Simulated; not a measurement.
Given:

AgBr:
```
CELL_PARAMETERS angstrom
      0.00000     2.89240     2.89240
      2.89240     0.00000     2.89240
      2.89240     2.89240     0.00000
ATOMIC_POSITIONS crystal
  Ag 0.50000 0.50000 0.50000
  Br 0.00000 0.00000 0.00000
```

This is the r²SCAN-relaxed structure.

Question: All from r²SCAN (plane waves, PAW), unless another level is named. Estimate the gap with spin–orbit coupling.

Answer: 1.21 eV.

Question: Give the band gap.

Answer: 1.29 eV (indirect).

Question: Give the weight of the valence-edge state by species (Voronoi cells).

Answer: Br 53 %, Ag 47 %.

Space group Fm-3m (rock salt). The cell was relaxed with r²SCAN under the symmetry of its start; phonons on a q-mesh show no instability. The run is not spin-polarised. Scalar-relativistic: spin–orbit coupling is off unless named, which matters more the heavier the elements.

Potentials: the later of the program's two PAW sets.
